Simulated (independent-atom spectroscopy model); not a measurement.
# X-ray reflectivity of Ga₂O₃ / TiO₂ / BaTiO₃ / Ta / SiC

Model calculation of the specular X-ray reflectivity by Parratt recursion with Névot-Croce roughness and Henke factors; no beam divergence or background; θ is the grazing angle of incidence, not 2θ. Photon energy 17479.3 eV; layers from the top.

```
 layer  density (g/cm³)  thickness (nm)  roughness of its top (nm)
 Ga₂O₃             5.72            7.68                       0.89
  TiO₂             3.88            1.62                       0.54
BaTiO₃             6.02            2.82                       0.44
    Ta            14.17            4.49                       0.49
   SiC             3.21       substrate                       0.25
```

(θ (°), log₁₀ R): (0.080, -0.02), (0.110, -0.03), (0.140, -0.07), (0.170, -0.28), (0.200, -0.83), (0.230, -0.56), (0.260, -0.76), (0.290, -1.25), (0.320, -1.50), (0.350, -1.57), (0.380, -1.97), (0.410, -2.85), (0.440, -2.82), (0.470, -2.74), (0.500, -3.28), (0.530, -4.23), (0.560, -3.45), (0.590, -3.38), (0.620, -3.35), (0.650, -3.11), (0.680, -3.00), (0.710, -3.06), (0.740, -3.25), (0.770, -3.47), (0.800, -3.67), (0.830, -3.96), (0.860, -4.36), (0.890, -4.57), (0.920, -4.47), (0.950, -4.43), (0.980, -4.44), (1.010, -4.43), (1.040, -4.41), (1.070, -4.42), (1.100, -4.44), (1.130, -4.46), (1.160, -4.51), (1.190, -4.58), (1.220, -4.69), (1.250, -4.80), (1.280, -4.93), (1.310, -5.06), (1.340, -5.18), (1.370, -5.29), (1.400, -5.35), (1.430, -5.36), (1.460, -5.35), (1.490, -5.34), (1.520, -5.34), (1.550, -5.37)

The reflectivity stays below one half from 0.2° on. Away from its ends the grid shows 5 minima deeper than 0.02 in log₁₀ R, and log₁₀ R is -5.4 at 1.55°.
